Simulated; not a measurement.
Starting cell, SnTe (rock salt):

```
SnTe
1.0
    0.00000     3.20443     3.20443
    3.20443     0.00000     3.20443
    3.20443     3.20443     0.00000
Te Sn
1 1
Direct
  0.00000   0.00000   0.00000
  0.50000   0.50000   0.50000
```

Scan: atom 1 (Te, nearest neighbour Sn at 3.204 Å; its periodic images, 4.5 Å or more away, move with it) is displaced along Cartesian x, direction (1.000, 0.000, 0.000) in Cartesian axes, by s. The other atoms stay.

All values below come from PBE (plane waves to 420 eV, PAW, scalar-relativistic). k mesh 7×7×7 (Γ-centred), Fermi-Dirac smearing 0.05 eV. The energy includes the smearing's −TS. F∥ is the force on the atom along that direction. SnTe was relaxed with its symmetry unable to fall. Spin-orbit coupling is left out, though Te is heavy. The zero of ΔE is the undisplaced structure.

**Question.** Estimate the ΔE (meV/cell) and F∥ (eV/Å) for s (Å) = -0.512, -0.384, -0.256, 0.128, 0.640.

**Answer.** 
| s (Å) | ΔE (meV/cell) | F∥ (eV/Å) |
|---|---|---|
| -0.512 | 209.4 | 1.603 |
| -0.384 | 65.2 | 0.720 |
| -0.256 | 9.4 | 0.208 |
| 0.128 | -1.2 | -0.002 |
| 0.640 | 496.4 | -2.977 |

(A displaced cell: forces are minus the slopes of the energy, force constants its curvatures, and phonons follow from these.)
